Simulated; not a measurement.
**Stress against strain in SbAs**

```
CELL_PARAMETERS angstrom
2.01275 1.16206 3.61233
-2.01275 1.16206 3.61233
0.00000 -2.32412 3.61233
ATOMIC_POSITIONS crystal
Sb 0.50000 0.50000 0.50000
As 0.00000 0.00000 0.00000
```

Atom numbers follow the list: Sb1, As2.

Conventional cell: a = 4.025 Å, b = 4.025 Å, c = 10.837 Å, α = 90.00°, β = 90.00°, γ = 120.00°. Sb (atom 1) has 6 As at 2.94 Å as nearest neighbours. Around As (atom 2) lie 6 Sb at 2.94 Å.

The cell comes from COD entry 9001315, which wasn't checked; take it as a given geometry.

Spin–orbit coupling is left out, though it moves levels of the heavy atoms by tenths of an eV or more.

All numbers below come from DFT, PBEsol, all-electron LAPW, scalar-relativistic.

The runs use a Γ-centred 11×11×11 k mesh, Fermi–Dirac smearing of 0.05 eV, basis error target 1 meV/atom, no spin polarisation.

The strain is applied along the Cartesian axes of the cell as listed (the other components stay zero). Fractional coordinates are held (clamped ions).

σ is the change of stress from the unstrained cell, whose pressure is -4.04 GPa (positive in compression); in σ tension is positive, so slopes are stress–strain coefficients at that pressure. In a metal the k mesh adds noise.

Only quantities that a quadratic follows smoothly over the whole series are listed; rougher ones are left out.

| εxx = εyy | σzz (GPa) | σxx (GPa) |
| --- | --- | --- |
| -0.0200 | -1.96 | -2.63 |
| 0.0000 | 0.00 | 0.00 |
| 0.0100 | 0.81 | 1.15 |
| 0.0200 | 1.47 | 2.24 |

(1) Fit the series and read off the stiffness at zero strain.

(2) One run, at εxx = εyy = -0.0100, is withheld. Predict its row.

Answers

(1) Least-squares fits y = p0 + p1 x + p2 x² to the rows give σzz (GPa): p1 = 85.8, p2 = -620; σxx (GPa): p1 = 122, p2 = -470. So C13 + C23 = 86 GPa and C11 + C12 = 122 GPa, for these axes.

(2) The fits give -0.91, -1.27; the run gave -0.93, -1.25.

Timing: 5 timed runs behind this (inputs of 2 atoms) took 43 to 51 s of wall time each (median 50 s), on one thread of Arm Neoverse V1. Launch command: `dft run input.yaml --threads 1 --pin off --max-ram 3072MiB --backend cpu --events-out ev --progress --plain --runs-dir out`. The hosts were shared with other jobs. The program was a development build.
